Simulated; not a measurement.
# ThPb₃ single point

input.yaml

```yaml
crystal:
  lattice:
    - [4.909096, -0.061307, -0.066171]
    - [-0.061307, 4.777943, -0.037665]
    - [-0.066171, -0.037665, 4.799929]
  atoms:
    - { symbol: Pb, position: [0.977714, 0.493192, 0.471716] }
    - { symbol: Pb, position: [0.435349, 0.981443, 0.505719] }
    - { symbol: Pb, position: [0.459281, 0.493826, 0.030688] }
    - { symbol: Th, position: [0.055917, 0.035971, 0.006288] }
kpoints:
  mp_grid: { grid: [4, 4, 4], shift: [0.0, 0.0, 0.5] }
magnetization:
  spin_polarized: false
scf:
  occupations: { method: fermi_dirac }
  lower_state_search: "off"
  max_iter: 200
hamiltonian:
  pseudopotentials: { kind: paw }
  xc: r2scan
basis:
  ecutwfc: 500
  fft_grid_basis: typed
output:
  forces: true
  stress: true
  eigenvalues: true
  bader: true
  populations: true
  elf: true
  write_potential: true
  volumetric_format: npy
  dos:
    e_range: [-12, 8]
    de: 0.05
    projected: { site_lists: { Pb: [Pb], Th: [Th] } }
checkpoint:
  read: saved_state
```

The run starts from an earlier solution of this cell. 

Excerpt of what it printed:

```
SCF iter   1: F=-49007.1777 eV  Δρ=7.73e-4  dr2=2.64e-4  dr2_τ=2.14e-3
SCF iter   2: F=-49007.1783 eV  Δρ=4.01e-4  dr2=7.20e-5  dr2_τ=2.23e-5
SCF iter   3: F=-49007.1784 eV  Δρ=6.68e-5  dr2=7.53e-6  dr2_τ=4.29e-7
SCF iter   4: F=-49007.1784 eV  Δρ=2.61e-5  dr2=7.52e-7  dr2_τ=4.87e-8
SCF iter   5: F=-49007.1784 eV  Δρ=7.02e-6  dr2=8.04e-8  dr2_τ=2.92e-9
Free energy (F): -49007.1784 eV
Harris-Foulkes:  -49007.1784 eV  (|F-HF|=1.17e-7)
Internal energy: -49007.1000 eV  (E = F + TS)
E sigma→0 (E₀):  -49007.1392 eV
Entropy (-TS):   -0.0783 eV (-19.580 meV/atom)
Fermi energy:    13.7536 eV
--- Per-component energies (eV) ---
  E_band       = -57.8911
  E_kinetic    = 1104.5444
  E_local      = -3332.4058  (includes V_loc(G=0)·N_el)
  E_nonlocal   = 1210.4265
  E_hartree    = 1319.5086
  E_xc         = -997.9845
  E_vxc        = -632.8123  (∫ρ·V_xc dr)
  E_paw        = -43386.1805  (= ΣΔE_a)
  E_vpaw       = -1088.8473  (= ΣTr[D̂ρ^β])
  E_aug_tail   = 0.0000  (compensation charges beyond the density's cutoff)
  E_vtau       = 42.1868  (kinetic-family band-sum trace: ∫τ·v_τ [+ j·A + Jᵃ·Aᵃ] dr)
  E_ewald      = -4928.0532
  E_core_change = 3.0443  (= ΣΔE_core)
  E_smearing   = -0.0783  (= −TS)
--- Forces (eV/Å), atoms counted from 1 ---
  atom   1  Pb    -0.6695     0.5706     1.0275
  atom   2  Pb     2.1413     0.0983     0.5044
  atom   3  Pb     2.0849     1.3670    -0.5032
  atom   4  Th    -3.5567    -2.0360    -1.0287
--- Stress (GPa, compression-positive) ---
        9.2092       3.5361       0.5949
        3.5361       8.9242       1.6306
        0.5949       1.6306       8.9108
  P = ⅓ Tr σ = 9.0147 GPa (90.147 kbar)
```

Origin: a strained cell with displaced atoms, so it need not be a known compound. Caveats: the k mesh is coarse if the cell is a metal; atoms or cell far from equilibrium.

Time and hardware: the run behind this (4 atoms in its input) took 63 s on 2 threads (processor not recorded). The program was a development build.
